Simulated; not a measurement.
## From formation energies to a reaction energy: CrTe3

These are results of DFT PBE, scalar-relativistic, plane waves, PAW, not measurements. All cells share a 420 eV cutoff and Γ-centred k meshes spaced at most about 0.3 Å⁻¹ (about 0.25 or finer for metals, 2π included). Spin is collinear.

Energies over the elements count from the elements' standard structures at the same level, with no fitted energy shifts.

Temperature and zero-point effects are left out. Weakly bound directions are ill-defined at this level, which has no dispersion term (CrTe2 P-3m1). Spin–orbit coupling, which can matter for Te, is left out. The reference form of Te is held partly by dispersion forces, which this level lacks. The magnetic state reached may not be the lowest.

A trial structure of CrTe3 (reached from: Li3N type (P6/mmm); relaxed: space group P6/mmm (No. 191), a = 5.236 Å, c = 5.129 Å) has a formation energy of 0.404 eV/atom. It holds Te–Te nets (shortest 3.02 Å). At its composition the lowest mixture among the elements and 6 reference phases computed alike (others may be missing) consists of these:

```json
{"phase": "Te (solid)", "source": "element", "ΔE_f (eV/atom)": "0.000"}
{"phase": "CrTe2 (P-3m1)", "source": "Materials Project", "ΔE_f (eV/atom)": "-0.185"}
```

Question: Write the balanced decomposition and find its energy per atom, per formula unit and per mole of formula units.

Answer: Balancing Cr and Te gives CrTe3 → Te + CrTe2. The left side holds 4 atoms, and the products take 1/4 (Te) and 3/4 (CrTe2) of them. The mixture therefore lies at 1/4 × (0.000) + 3/4 × (-0.185) = -0.139 eV/atom. The reaction energy is -0.139 − (0.404) = -0.543 eV/atom. Times 4 atoms that is -2.172 eV per CrTe3, and times 96.485 it is -210 kJ per mole of CrTe3. Decomposition is downhill, so the trial structure is unstable against this mixture.
